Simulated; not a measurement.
Given:

In:
```xyz
2
Lattice="0.0000 3.2829 3.2829 3.2829 0.0000 3.2829 3.2829 3.2829 0.0000" Properties=species:S:1:pos:R:3 pbc="T T T"
In     0.0000     0.0000     0.0000
In     1.6414     1.6414     1.6414
```

This is the PBEsol-relaxed structure.

Q: All from plane-wave PAW PBEsol, unless another level is named. Estimate the density of states at the Fermi level.

A: 0.79 states/eV per atom (mean over ±0.08 eV).

Q: Next, the gap with spin–orbit coupling?

A: none (metallic).

Space group Fd-3m (diamond). The start of the workflow was typed in or built on a structure type; neither database checked (COD, Materials Project) lists it. It is not the phase usual at ambient conditions (space group No. 139). The cell was relaxed with PBEsol under the symmetry of its start. At this level the phase is mechanically unstable. The volume moved by -16 % from the start of the relaxation. Scalar-relativistic: spin–orbit coupling is off unless named, which matters more the heavier the elements.

Potentials: the earlier of the program's two PAW sets. The files were generated under PBE; for other functionals the program regenerates the frozen cores, and for LDA and PBEsol the local potential too.
